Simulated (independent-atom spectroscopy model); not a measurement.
Calculated: angle-resolved photoelectron peak ratio of a uniform film on a substrate, with effective attenuation lengths from TPP-2M inelastic mean free paths (nominal band gaps) corrected for elastic scattering by the single-scattering albedo, Dirac-Hartree-Slater cross sections, magic-angle geometry in the dipole approximation. Angles are from the surface normal. Film VO₂ (4.09 g/cm³) on Al₂O₃ (3.95 g/cm³), photon energy 5414.7 eV, peaks V 2s (film) and Al 1s (substrate).

Attenuation lengths: 7.05 nm for the film peak in the film, 5.83 nm for the substrate peak in the film and 6.94 nm in the substrate.

Question: The model is R = R∞·[1 − exp(−d/(L_f cos θ))]/exp(−d/(L_s cos θ)), with L_f and L_s the lengths of the film and substrate peaks in the film, and R∞ = 0.3088 the ratio of the two bulk signals. How thick is the film?

```
emission angle (°)  film/substrate ratio
                 0                 0.128
                10                 0.130
                20                 0.138
                30                 0.153
                40                 0.179
                45                 0.199
                50                 0.227
                55                 0.267
```

Answer: d = 2.3 nm. At normal emission 1 − exp(−d/L_f) = 0.279 and exp(−d/L_s) = 0.674, which gives R ≈ 0.128.
